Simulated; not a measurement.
Formation energies at 0 K from PBE (plane waves, PAW), against the elements in the same set-up, with no fitted corrections:

```tsv
phase	ΔH_f (eV/atom)
TaSi2, P6_222 (Ta on 3d, Si on 6j)	-0.477
Ta5Si3, I4/mcm (Ta on 16l, Ta on 4c, Si on 8h, Si on 4a)	-0.616
Ta2Si, I4/mcm (Ta on 8h, Si on 4a)	-0.560
```

Q: Is Ta2Si, I4/mcm (Ta on 8h, Si on 4a) stable against these phases and the elements?

A: The lowest competing mixture is 0.89 Ta5Si3 + 0.11 Ta (fractions of atoms), and Ta2Si lies 13 meV/atom below it and is stable within this set. The full set behind this holds at least three quarters of the ordered compounds of these elements in the selection from the Crystallography Open Database that was checked; others could change the result.

Standing as an ambient phase not checked: Ta2Si, I4/mcm (Ta on 8h, Si on 4a); Ta5Si3, I4/mcm (Ta on 16l, Ta on 4c, Si on 8h, Si on 4a). All cells were relaxed under the symmetry of their starts (and spin orders); stability against distortions was not tested throughout. Rows with no word on spin ran without spin polarisation. Scalar-relativistic: spin–orbit coupling is off unless named, which matters more the heavier the elements.

Potentials: the earlier of the program's two PAW sets.

Formation energies count from the lowest solids of the elements computed at the same level, not from gases.
